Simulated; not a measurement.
GaN:
```xyz
4
Lattice="3.1850 0.0000 0.0000 -1.5925 2.7583 0.0000 0.0000 0.0000 5.1786" Properties=species:S:1:pos:R:3 pbc="T T T"
Ga     1.5925     0.9194     2.5836
Ga     0.0000     1.8389     5.1729
N      1.5925     0.9194     4.5371
N      0.0000     1.8389     1.9477
```

Relaxed with HSE06 (plane waves, PAW). Indices refer to the conventional cell of P6_3mc, a = b = 3.185 Å, c = 5.179 Å, α = β = 90.00°, γ = 120.00°.

Problem. Simulate the powder diffraction pattern (Cu Kα, λ = 1.54184 Å; lines above 1 %) up to 2θ = 90°.

Solution. Simulated powder pattern, Cu Kα, λ = 1.54184 Å (kinematic, ideal powder, no thermal factors, no anomalous dispersion; the 30 strongest lines at most, above 1 %, up to 2θ = 90°):

```tsv
2θ (°)	d (Å)	I/Imax (%)	hkl
32.46	2.758	43	(1 0 -1 0)
34.64	2.589	36	(0002)
36.92	2.435	100	(1 0 -1 1)
48.20	1.888	21	(1 0 -1 2)
57.91	1.593	30	(1 1 -2 0)
63.58	1.463	31	(1 0 -1 3)
67.97	1.379	4.4	(2 0 -2 0)
69.27	1.356	26	(1 1 -2 2)
70.68	1.333	15	(2 0 -2 1)
73.09	1.295	2.7	(0004)
78.59	1.217	4.5	(2 0 -2 2)
82.26	1.172	3.0	(1 0 -1 4)
```

The HSE06 relaxation kept the symmetry of its start.

Potentials: the earlier of the program's two PAW sets. The files were generated under PBE; for other functionals the program regenerates the frozen cores, and for LDA and PBEsol the local potential too.
